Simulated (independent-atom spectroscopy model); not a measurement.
# Photoelectron survey of SnPbF₄

Material: SnPbF₄, density 6.309 g/cm³ (from a DFT-relaxed cell). Simulated survey. Each area is atoms × Dirac-Hartree-Slater cross section × dipole angular factor (unpolarised light) × TPP-2M mean free path, with flat transmission and tabulated elemental binding energies, so there are no chemical shifts. The TPP-2M gap parameter is set to 0, which shortens the paths if the solid is an insulator. Listed are full shells bound by more than 14 eV, with kinetic energy above 150 eV and area above 1 % of the strongest (a doublet is listed only if both partners pass the cuts on binding and kinetic energy, and then whole if its stronger partner passes 1 %); Auger lines and the 2s levels of N, O and F are left out, and shallow levels are bands in real solids.

Conditions: photon energy 1253.6 eV, 54.7° between source and analyser.

```csv
binding energy (eV),assignment,relative intensity
18.1,Pb 5d5/2,11.0
20.7,Pb 5d3/2,7.7
23.9,Sn 4d5/2,12.8
24.9,Sn 4d3/2,8.9
83.3,Pb 5p3/2,8.7
83.6,Sn 4p,18.1
106.4,Pb 5p1/2,3.2
136.9,Pb 4f7/2,100.0
137.1,Sn 4s,5.1
141.7,Pb 4f5/2,78.0
147.0,Pb 5s,3.4
412.2,Pb 4d5/2,66.5
434.3,Pb 4d3/2,43.6
484.9,Sn 3d5/2,85.4
493.2,Sn 3d3/2,58.3
643.5,Pb 4p3/2,25.1
685.4,F 1s,81.8
714.6,Sn 3p3/2,35.5
756.5,Sn 3p1/2,16.0
761.9,Pb 4p1/2,6.5
884.7,Sn 3s,9.5
891.8,Pb 4s,5.3
```

Question: How do the shares of the listed intensity compare with the atomic fractions?

Answer: Pb: 52.0 % of the intensity, 16.7 % of the atoms; Sn: 36.2 % of the intensity, 16.7 % of the atoms; F: 11.8 % of the intensity, 66.7 % of the atoms. Subshell cross sections and mean free paths differ from peak to peak.
